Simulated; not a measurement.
Relaxed-ion elastic tensor of CuF (zinc blende, F-43m) in GPa (Voigt order), LDA (plane waves, PAW); density 5.40 g/cm³, 12.70 Å³ per atom.

```
 84.8   95.6   95.6    0.0    0.0    0.0
 95.6   84.8   95.6    0.0    0.0    0.0
 95.6   95.6   84.8    0.0    0.0    0.0
  0.0    0.0    0.0  -83.1    0.0    0.0
  0.0    0.0    0.0    0.0  -83.1    0.0
  0.0    0.0    0.0    0.0    0.0  -83.1
```

Problem. Is the crystal mechanically stable?

Solution. No: the smallest eigenvalue of C is -83.1 GPa.

The workflow started from an entry of the Crystallography Open Database (COD). Its standing as an ambient phase is unchecked. The LDA relaxation kept the symmetry of its start. At this level the phase is mechanically unstable. The run is not spin-polarised. The volume moved by 32 % from the start of the relaxation. No Hubbard U is applied. As this level gives no gap, shear constants depend on the k-mesh and smearing (Fermi–Dirac, 0.1 eV here).

Potentials: the later of the program's two PAW sets.
